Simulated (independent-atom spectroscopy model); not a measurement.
Line intensities are computed for a thin foil, without absorption or detector efficiency. Only a fixed set of main lines is modelled (Kα, Kβ; from Sc Lℓ, Lη, Lα, Lβ1-4,6,15, Lγ1-3; from Gd Mα and Mβ, which are rough), and Siegbahn partners within 80 eV are merged at their weighted mean. Lines under 0.5 % are left out. Conditions: 200 keV beam, spectrum up to 10 keV.

Question: Which composition gives this spectrum?

```csv
energy (keV),relative intensity
0.348,9.6
0.353,4.7
0.396,10.5
0.400,5.3
0.468,2.9
1.909,57.9
1.977,17.6
4.089,100.0
4.460,12.8
7.822,1.7
8.904,35.9
```

In this model the signal per atom, relative to the largest, is 0.628 for the peak at 4.089, 1.00 for the peak at 1.909.

A. Sc₁₁Os₂
B. ScOs₂
C. Sc₁₁Os₄
D. Sc₁₁Os₆

Answer: C. Assignments: 0.348 Sc Lℓ, 0.353 Sc Lη, 0.396 Sc Lα1,2, 0.400 Sc Lβ1, 0.468 Sc Lβ3,4, 1.909 Os Mα1,2, 1.977 Os Mβ, 4.089 Sc Kα1,2, 4.460 Sc Kβ1,3, 7.822 Os Lℓ, 8.904 Os Lα1,2. Intensity over signal per atom gives Sc 100.0/0.628 ≈ 160, Os 57.9/1.00 ≈ 58, in the ratio 11 : 4.
